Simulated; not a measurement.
fluorite-structured RaBr2

Computed with an electronic-structure code (plane waves, PAW, 600 eV cutoff): PBEsol, scalar-relativistic, no spin polarisation, 6×6×6 k-mesh, Gaussian smearing of 0.05 eV. The datasets are the program's generated set soft_2.

```yaml
crystal:
  lattice:
    - [0.00000, 3.88718, 3.88718]
    - [3.88718, 0.00000, 3.88718]
    - [3.88718, 3.88718, 0.00000]
  atoms:
    - { symbol: Ra, position: [0.00000, 0.00000, 0.00000] }
    - { symbol: Br, position: [0.25000, 0.25000, 0.25000] }
    - { symbol: Br, position: [0.75000, 0.75000, 0.75000] }
```

The structure was built from a prototype; whether the compound forms in it isn't claimed.

Cell and atoms are those of this level's equilibrium.

Elastic constants come from the stress of slightly strained cells with relaxed atoms, in GPa, Voigt order xx, yy, zz, yz, xz, xy in the Cartesian frame of the vectors above.

```
43.4 17.9 17.9  0.0  0.0  0.0
17.9 43.4 17.9  0.0  0.0  0.0
17.9 17.9 43.4  0.0  0.0  0.0
 0.0  0.0  0.0  7.9  0.0  0.0
 0.0  0.0  0.0  0.0  7.9  0.0
 0.0  0.0  0.0  0.0  0.0  7.9
```

Question: Work out the Voigt, Reuss and Hill moduli.

Answer: Voigt: K = (C11 + C22 + C33 + 2(C12 + C13 + C23))/9 = 26 GPa, G = (C11 + C22 + C33 − C12 − C13 − C23 + 3(C44 + C55 + C66))/15 = 9.8 GPa. Reuss, from the compliances S = C⁻¹: K = 26 GPa, G = 9.3 GPa. Hill means: K = 26 GPa, G = 9.6 GPa.

Question: And Young's modulus, Poisson's ratio, Pugh's ratio and the anisotropy?

Answer: E = 9KG/(3K + G) = 26 GPa, ν = (3K − 2G)/(6K + 2G) = 0.34, K/G = 2.76 (over the 1.75 that Pugh's rule, made for metals, takes as the line between brittle and ductile), universal anisotropy index 5G_V/G_R + K_V/K_R − 6 = 0.28. The eigenvalues of C are 7.9, 7.9, 7.9, 26, 26, 79 GPa, all positive.

Question: What sound velocities and Debye temperature follow for a polycrystal?

Answer: With a density of 5.454 g/cm³ (mean mass 128.6 u, 39.16 Å³/atom), K = 26.42 and G = 9.58 GPa from the unrounded constants, v_l = √((K + 4G/3)/ρ) = 2680 m/s and v_t = √(G/ρ) = 1330 m/s. The mean [(1/v_l³ + 2/v_t³)/3]^(−1/3) is 1490 m/s, and θ_D = (ħ/k_B)(6π²/V)^(1/3) v_m ≈ 130 K, with V the volume an atom. This is the low-temperature, elastic estimate.

For a cubic crystal three numbers say it all: C11 = 43.4, C12 = 17.9, C44 = 7.9 GPa. K = (C11 + 2C12)/3 = 26.4 GPa. The two shear moduli are C44 and C′ = (C11 − C12)/2 = 12.8 GPa, so Zener's ratio C44/C′ is 0.62: the crystal is stiffest along ⟨100⟩ and softest along ⟨111⟩. The Cauchy pressure C12 − C44 is 10 GPa; pair forces would make it zero if every atom sat on a centre of inversion, which isn't so here, so internal relaxation also enters.

The equation of state, an independent route, gives B0 = 26 GPa, against 26 GPa here.

It ran for 18 s on 4 threads of Arm Neoverse V2 (shared host), peak memory 0.79 GiB.

 Spin–orbit coupling, which matters for such heavy elements, is left out.
